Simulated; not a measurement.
**Notes on a calculation: RaAu in the CsCl-type structure**

Method: PBEsol, scalar-relativistic; no spin polarisation; PAW, 600 eV, 8×8×8 k-mesh, Gaussian smearing of 0.05 eV. The datasets are the program's generated set soft_2.

The structure was built from a prototype; whether the compound forms in it isn't claimed.

The first cell:

```cif
data_structure
_symmetry_space_group_name_H-M 'P 1'
_symmetry_Int_Tables_number 1
_cell_length_a 4.3293
_cell_length_b 4.3293
_cell_length_c 4.3293
_cell_angle_alpha 90.000
_cell_angle_beta 90.000
_cell_angle_gamma 90.000
_cell_volume 81.14
loop_
_atom_site_label
_atom_site_type_symbol
_atom_site_fract_x
_atom_site_fract_y
_atom_site_fract_z
_atom_site_occupancy
Ra1 Ra 0.00000 0.00000 0.00000 1
Au1 Au 0.50000 0.50000 0.50000 1
```

The steps in volume:

```
run   level  k-mesh        kind  V (Å³/atom)  P (GPa)  E − E(final) (meV/atom)  gap on the mesh (eV)
  1  PBEsol   8×8×8  fixed cell        40.57     -4.6                    134.9                 metal
  2  PBEsol   8×8×8  fixed cell        39.32     -4.3                     99.9                 metal
  3  PBEsol   8×8×8  fixed cell        37.35     -3.4                     52.3                 metal
  4  PBEsol   8×8×8  fixed cell        35.48     -2.4                     18.3                 metal
  5  PBEsol   8×8×8  fixed cell        33.71     -1.0                      0.0                 metal
```

At this volume the pressure is -0.96 GPa; it isn't quite the equilibrium of this level of theory.

The final structure (symmetry read at 0.01 Å). Symmetry: Pm-3m, No. 221, cubic system. The conventional cell has a = 4.070 Å, b = 4.070 Å, c = 4.070 Å, α = 90.00°, β = 90.00°, γ = 90.00°. Ra (site symmetry m-3m) has 8 Au at 3.52 Å as nearest neighbours. Au (site symmetry m-3m) is surrounded by 8 Ra at 3.52 Å. (Neighbours are counted to 15 % beyond the shortest distance.)

```tsv
atom	site	symmetry	x	y	z
Ra	1a	m-3m	0.0000	0.0000	0.0000
Au	1b	m-3m	0.5000	0.5000	0.5000
```

- At the final geometry the gap, band path included, is zero (metallic).
- The runs in the table took roughly 1.4 core-minutes.

**Reading the result.**

With 39 valence electrons in the calculation's cell and no magnetic order, the bands, two electrons each, can't all be full or empty: band theory demands a metal.

No spin–orbit coupling, a notable omission for heavy elements.
